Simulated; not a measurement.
YbSi$_{2}$ in space group P4/mmm (No. 123; Si on 2f, Yb on 1b), PBE (plane waves, PAW), all energies at zero smearing, with the estimated change up to a 700 eV cutoff added, with one set of potentials and settings (totals compare only within such a set). Cell of 3 atoms (2 Si, 1 Yb): -15067.195 eV.

```json
[
 {"element": "Si", "reference phase": "Fd-3m, 2 atoms in the cell", "E (eV/atom)": "-635.8096"},
 {"element": "Yb", "reference phase": "Fm-3m, 1 atoms in the cell", "E (eV/atom)": "-13795.0278"}
]
```

Formation energy per atom, worked out: (-15067.195 − 2×(-635.8096) − 1×(-13795.0278))/3 = -0.183 eV/atom (-18 kJ per mol of atoms), at 0 K, without zero-point energy or fitted corrections.

A made-up cell: these elements were put on the sites of a structure type; neither database checked (COD, Materials Project) lists it. COD files the formula under space group No. 191, so this cell is another polymorph or a model. Whether it is the stable phase at ambient conditions was not checked. Symmetry was held in the PBE relaxation; its stability against distortions is not shown here. The workflow began spin-polarised and lost its moments. The 4f shell is in the valence. No Hubbard U is applied. The references are the lowest solids computed at this level, not always the standard phases. Scalar-relativistic: spin–orbit coupling is off unless named, which matters more the heavier the elements.

Potentials: the later of the program's two PAW sets.
